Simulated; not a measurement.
TaNO:
```
TaNO
1.0
    4.95308     0.00000     0.00000
    0.00000     5.02311     0.00000
   -0.88358     0.00000     5.09637
Ta N O
4 4 4
Direct
  0.29415   0.45374   0.71555
  0.70585   0.54626   0.28445
  0.70585   0.95374   0.78445
  0.29415   0.04626   0.21555
  0.44129   0.74401   0.98049
  0.55871   0.25599   0.01951
  0.55871   0.24401   0.51951
  0.44129   0.75599   0.48049
  0.06257   0.32673   0.34637
  0.93743   0.67327   0.65363
  0.93743   0.82673   0.15363
  0.06257   0.17327   0.84637
```

Relaxed with PBEsol.

**Question.** Give the optical modes at the zone centre with their infrared activity from DFPT, PBEsol in a plane-wave PAW code.

**Answer.** Transverse frequencies, without the LO–TO term; a row sums one degenerate level.

| ω (cm⁻¹) | degeneracy | IR ((D/Å)²/amu) | activity | symmetry |
|---|---|---|---|---|
| 131 | 1 | 0.00 | IR-inactive | Ag |
| 144 | 1 | 0.00 | IR-inactive | Ag |
| 144 | 1 | 0.00 | IR-inactive | Bg |
| 161 | 1 | 0.02 | IR | Au |
| 174 | 1 | 0.00 | IR-inactive | Bg |
| 185 | 1 | 0.00 | IR-inactive | Ag |
| 193 | 1 | 3.51 | IR | Au |
| 253 | 1 | 0.00 | IR-inactive | Ag |
| 258 | 1 | 17.22 | IR | Bu |
| 258 | 1 | 0.00 | IR-inactive | Bg |
| 266 | 1 | 32.34 | IR | Au |
| 269 | 1 | 3.11 | IR | Bu |
| 363 | 1 | 0.00 | IR-inactive | Bg |
| 376 | 1 | 69.08 | IR | Bu |
| 414 | 1 | 0.00 | IR-inactive | Ag |
| 425 | 1 | 30.82 | IR | Bu |
| 429 | 1 | 0.00 | IR-inactive | Ag |
| 431 | 1 | 121.45 | IR | Au |
| 445 | 1 | 39.66 | IR | Au |
| 488 | 1 | 99.39 | IR | Bu |
| 497 | 1 | 0.00 | IR-inactive | Ag |
| 499 | 1 | 0.00 | IR-inactive | Bg |
| 505 | 1 | 8.76 | IR | Au |
| 511 | 1 | 0.00 | IR-inactive | Bg |
| 548 | 1 | 71.62 | IR | Bu |
| 616 | 1 | 1.89 | IR | Au |
| 647 | 1 | 0.00 | IR-inactive | Ag |
| 678 | 1 | 0.00 | IR-inactive | Bg |
| 728 | 1 | 0.00 | IR-inactive | Bg |
| 747 | 1 | 0.00 | IR-inactive | Ag |
| 753 | 1 | 7.67 | IR | Bu |
| 813 | 1 | 4.31 | IR | Au |
| 827 | 1 | 0.00 | IR-inactive | Bg |

**Question.** How high does the top mode go among those that the LO–TO term moves?

**Answer.** 787 cm⁻¹ for q along x, 828 cm⁻¹ for q along y, 762 cm⁻¹ for q along z.

Space group P2_1/c. The first step of the workflow began from a Materials Project structure, measured or hypothetical; the Crystallography Open Database files this formula in space group No. 14, but the cells were not matched. Its standing as an ambient phase is unchecked. The cell was relaxed with PBEsol under the symmetry of its start; of distortions, only those at the zone centre were tested. No spin polarisation was allowed. Spin–orbit coupling is left out wherever it is not named.

Potentials: the later of the program's two PAW sets.
